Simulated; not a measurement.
Here is the system:

TiCo:
```
CELL_PARAMETERS angstrom
      2.93862     0.00000     0.00000
      0.00000     2.93862     0.00000
      0.00000     0.00000     2.93862
ATOMIC_POSITIONS crystal
  Ti 0.00000 0.00000 0.00000
  Co 0.50000 0.50000 0.50000
```
The static run on this cell started spin-polarised and ended ferromagnetic.

This is the PBEsol-relaxed structure.

Problem. All from plane-wave PAW PBEsol, unless another level is named. Estimate the bulk modulus (Birch–Murnaghan fit).

Solution. 180 GPa.

Problem. Next, the elastic constants (relaxed ions, GPa)?

Solution. C11 = 234, C12 = 154, C44 = 64.6.

Space group Pm-3m (CsCl type). The PBEsol relaxation kept the symmetry of its start. Magnetic state: ferromagnetic, chosen from 3 collinear starts compared on coarse meshes (ties went to the first, and starts can fall back to one state), not a proven ground state. As this level gives no gap, shear constants depend on the k-mesh and smearing (Fermi–Dirac, 0.1 eV here).

Potentials: the later of the program's two PAW sets.
